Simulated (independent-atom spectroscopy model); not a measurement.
# Ion backscattering of InAgTeSe

Material: InAgTeSe, density 5.531 g/cm³ (from a DFT-relaxed cell). Simulated ion backscattering from a thin film (Rutherford cross sections with L'Ecuyer screening, mean atomic weights, no energy loss or resonances); ideal resolution, and atoms about as light as the ion give no peak.

Conditions: 2 MeV ⁷Li ions, scattering angle 160°.

| energy (keV) | assignment | relative intensity | kinematic factor | cross section (b/sr) |
| --- | --- | --- | --- | --- |
| 1416 | Se | 42.6 | 0.7078 | 3.50 |
| 1553 | Ag | 81.7 | 0.7767 | 6.70 |
| 1577 | In | 88.8 | 0.7887 | 7.29 |
| 1615 | Te | 100.0 | 0.8077 | 8.21 |
